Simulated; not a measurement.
W:
```yaml
crystal:
  lattice:
    - [3.09129, 0.00000, 0.00000]
    - [-1.54564, 2.67713, 0.00000]
    - [0.00000, 0.00000, 30.00000]
  atoms:
    - { symbol: W, position: [0.33333, 0.66667, 0.47169] }
    - { symbol: W, position: [0.66667, 0.33333, 0.52831] }
```
Free-standing layer in the xy plane with vacuum along z and no interaction between images.

Relaxed with PBE.

All from PBE in a plane-wave PAW code, unless another level is named. Give the highest zone-centre frequency.

30.6 meV.

And the dynamical stability at Γ?

no clearly imaginary mode.

Space group P-3m1 (buckled honeycomb). The layer was typed in or built on a layer type; whether it exists free-standing was not checked. The PBE relaxation kept the symmetry of its start. The workflow began spin-polarised and lost its moments. Spin–orbit coupling is left out wherever it is not named.

Potentials: the later of the program's two PAW sets.
